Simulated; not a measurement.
## Ca₂AsAt (space group R-3m, from a cell of Ca2AsI)

Computed with an electronic-structure code (plane waves, PAW, 600 eV cutoff): PBEsol, scalar-relativistic, no spin polarisation, 6×6×6 k-mesh, Gaussian smearing of 0.05 eV; PAW files: the program's generated set soft_2.

```cif
data_structure
_symmetry_space_group_name_H-M 'R-3m:H'
_symmetry_Int_Tables_number 166
_cell_length_a 4.3632
_cell_length_b 4.3632
_cell_length_c 22.5371
_cell_angle_alpha 90.000
_cell_angle_beta 90.000
_cell_angle_gamma 120.000
_cell_volume 371.56
loop_
_atom_site_label
_atom_site_type_symbol
_atom_site_symmetry_multiplicity
_atom_site_Wyckoff_symbol
_atom_site_fract_x
_atom_site_fract_y
_atom_site_fract_z
_atom_site_occupancy
Ca1 Ca 6 c 0.33333 0.66667 0.89653 1
As1 As 3 b 0.66667 0.33333 0.83333 1
At1 At 3 a 0.00000 0.00000 0.00000 1
```

The start was a prototype's sites filled with these elements, not a measured cell.

**Question.** Which orbitals make up the states within about 0.6 eV of the valence edge?

**Answer.** As 4p 94 % (shares among the projected shells); the gap is 1.47 eV. The projected shells catch only 4 % of the states at the conduction edge, which lie mostly on empty orbitals that aren't projected.

Density of states (tetrahedra, averaged over 0.3 eV; states/eV per cell of 4 atoms; energy in eV from the Fermi level):

```
E (eV)   DOS
 -5.20   0.0
 -4.90   2.0
 -4.60   3.0
 -4.30   2.9
 -4.00   4.8
 -3.70   1.3
 -3.40   1.8
 -3.10   2.4
 -2.80   1.7
 -2.50   2.0
 -2.20   2.8
 -1.90   2.0
 -1.60   2.9
 -1.30   6.7
 -1.00   3.5
 -0.70   0.2
 -0.40   0.0
 -0.10   0.0
  0.20   0.0
  0.50   0.0
  0.80   0.1
  1.10   0.9
  1.40   2.2
  1.70   3.0
  2.00   3.6
  2.30   3.9
  2.60   5.2
  2.90   4.4
  3.20   5.6
  3.50   5.8
  3.80   7.8
  4.10  10.1
  4.40   6.5
  4.70   4.8
  5.00   7.0
```

Semilocal functionals underestimate band gaps, commonly by a third or more. Scalar-relativistic only: spin–orbit splittings of the heavy atoms' levels are missing. The cutoff lies a little under the one recommended for one of the datasets.

Time and hardware: the PBEsol single point behind this (4 atoms in its input) took 36 s (wall time) on 4 threads (processor not recorded). Launch command: `dft run input.yaml --threads 4 --pin off --max-ram 4096MiB --backend cpu --events-out ev --progress --plain --runs-dir out`. The program was a development build.
